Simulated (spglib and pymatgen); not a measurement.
# MoN in P6₃/mmc

Space group P6₃/mmc (No. 194); a = b = 2.849 Å, c = 11.398 Å, α = β = 90.00°, γ = 120.00°

| atom | site | symmetry | x | y | z |
|---|---|---|---|---|---|
| Mo | 2b | -6m2 | 0.0000 | 0.0000 | 0.2500 |
| Mo | 2a | -3m. | 0.0000 | 0.0000 | 0.0000 |
| N | 4f | 3m. | 0.3333 | 0.6667 | 0.1302 |

List all atoms of the conventional cell.

8 atoms, in fractional coordinates:

```json
[
 {"atom": "Mo", "x": "0.0000", "y": "0.0000", "z": "0.2500"},
 {"atom": "Mo", "x": "0.0000", "y": "0.0000", "z": "0.7500"},
 {"atom": "Mo", "x": "0.0000", "y": "0.0000", "z": "0.0000"},
 {"atom": "Mo", "x": "0.0000", "y": "0.0000", "z": "0.5000"},
 {"atom": "N", "x": "0.3333", "y": "0.6667", "z": "0.1302"},
 {"atom": "N", "x": "0.3333", "y": "0.6667", "z": "0.3698"},
 {"atom": "N", "x": "0.6667", "y": "0.3333", "z": "0.6302"},
 {"atom": "N", "x": "0.6667", "y": "0.3333", "z": "0.8698"}
]
```

Coordinates from mp-1078389 of the Materials Project (computed, not measured). Analysis: spglib and pymatgen, 0.01 Å.
